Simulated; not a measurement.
SiB₂Mo₅:
Space group I4/mcm (No. 140); a = b = 6.022 Å, c = 11.093 Å, α = β = γ = 90.00°

```tsv
atom	site	symmetry	x	y	z
Si	4a	422	0.0000	0.0000	0.2500
B	8h	m.2m	0.3799	0.1201	0.0000
Mo	4c	4/m..	0.0000	0.0000	0.0000
Mo	16l	..m	0.1649	0.3351	0.1389
```
(The calculation used a cell of 16 atoms; values per cell refer to that cell.)

Relaxed at zero pressure with the unnamed program at the r²SCAN level (PAW).

The volume is lowered by 9 % and shape and atoms relax at that volume. What pressure results, and how do the axes share the change?

32.9 GPa; a -2.9 %, b -2.9 %, c -3.4 %; the energy rises by 107 meV/atom.

Give the new structure.


Space group I4/mcm (No. 140); a = 5.845 Å, b = 5.845 Å, c = 10.715 Å, α = 90.00°, β = 90.00°, γ = 90.00°

```tsv
atom	site	symmetry	x	y	z
Si	4a	422	0.0000	0.0000	0.2500
B	8h	m.2m	0.3791	0.1209	0.0000
Mo	4c	4/m..	0.0000	0.0000	0.0000
Mo	16l	..m	0.1642	0.3358	0.1407
```

The phase is kept; no other phase was compared at this pressure.

The first step of the workflow began from a Materials Project structure, measured or hypothetical; the Crystallography Open Database files this formula in space group No. 140, but the cells were not matched. Whether it is the stable phase at ambient conditions was not checked. Symmetry was held in the r²SCAN relaxation; its stability against distortions is not shown here. No spin polarisation was allowed.

Potentials: the later of the program's two PAW sets.
